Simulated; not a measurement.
BeTe (zinc blende), relaxed with PBE (plane waves, PAW): a = b = c = 5.6636 Å, α = β = γ = 90.00°.

```
Property                              Result
------------------------------------  ------
gap (eV)                                2.03
ΔH_f (eV/atom)                         -0.36
B₀ by P(V) fit (GPa)                    56.4
K_Hill (GPa)                            56.5
G_Hill (GPa)                            40.5
ε∞                                      7.41
ε0                                      8.57
highest Γ mode, no LO–TO term (cm⁻¹)     454
electron conductivity mass (mₑ)         0.36
Θ_D (K)                                  331
```

Q: The same phase is relaxed and computed with r²SCAN in the same code. What are the cell and these values now?

A: a = 5.657 Å, b = 5.657 Å, c = 5.657 Å, α = 90.00°, β = 90.00°, γ = 90.00°.

* **gap (eV)**: 2.38
* **ΔH_f (eV/atom)**: -0.47
* **B₀ by P(V) fit (GPa)**: 59.3
* **K_Hill (GPa)**: 59.3
* **G_Hill (GPa)**: 42.7
* **ε∞**: 6.88
* **ε0**: 8.18
* **highest Γ mode, no LO–TO term (cm⁻¹)**: 455
* **electron conductivity mass (mₑ)**: 0.35
* **Θ_D (K)**: 340

All cells were relaxed under the symmetry of their starts (and spin orders); stability against distortions was not tested throughout. Spin–orbit coupling is left out wherever it is not named.

Potentials: the later of the program's two PAW sets.

The program is a plane-wave DFT code.

Formation energies count from the lowest solids of the elements computed at the same level, not from gases.
